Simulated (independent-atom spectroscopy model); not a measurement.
Calculated thin-foil intensities (RBEB ionisation, xraylib yields and rates) for an ideal detector. Only a fixed set of main lines is modelled (Kα, Kβ; from Sc Lℓ, Lη, Lα, Lβ1-4,6,15, Lγ1-3; from Gd Mα and Mβ, which are rough), and Siegbahn partners within 80 eV are merged at their weighted mean. Lines under 0.5 % are left out. Conditions: 200 keV beam, spectrum up to 10 keV.

**Question.** Which composition gives this spectrum?

| energy (keV) | relative intensity |
| --- | --- |
| 1.293 | 4.3 |
| 1.339 | 1.6 |
| 1.481 | 100.0 |
| 1.523 | 0.50 |
| 1.526 | 43.0 |
| 1.598 | 5.8 |
| 2.270 | 38.9 |
| 2.362 | 20.4 |
| 3.795 | 0.86 |
| 4.285 | 22.3 |
| 4.620 | 10.0 |
| 4.690 | 4.0 |
| 4.935 | 3.4 |
| 5.281 | 1.6 |
| 5.549 | 0.89 |
| 8.953 | 1.3 |

In this model the signal per atom, relative to the largest, is 0.643 for the peak at 1.481, 1.00 for the peak at 2.270, 0.575 for the peak at 4.285.

A. Cs₃TlBr₆
B. CsTlBr₃
C. CsTlBr₄
D. Cs₃Tl₂Br₉

**Answer.** C. Assignments: 1.293 Br Lℓ, 1.339 Br Lη, 1.481 Br Lα1,2, 1.523 Br Lβ6, 1.526 Br Lβ1, 1.598 Br Lβ3,4, 2.270 Tl Mα1,2, 2.362 Tl Mβ, 3.795 Cs Lℓ, 4.285 Cs Lα1,2, 4.620 Cs Lβ1, 4.690 Cs Lβ3,4, 4.935 Cs Lβ2,15, 5.281 Cs Lγ1, 5.549 Cs Lγ2,3, 8.953 Tl Lℓ. Intensity over signal per atom gives Br 100.0/0.643 ≈ 160, Tl 38.9/1.00 ≈ 39, Cs 22.3/0.575 ≈ 39, in the ratio 4 : 1 : 1.
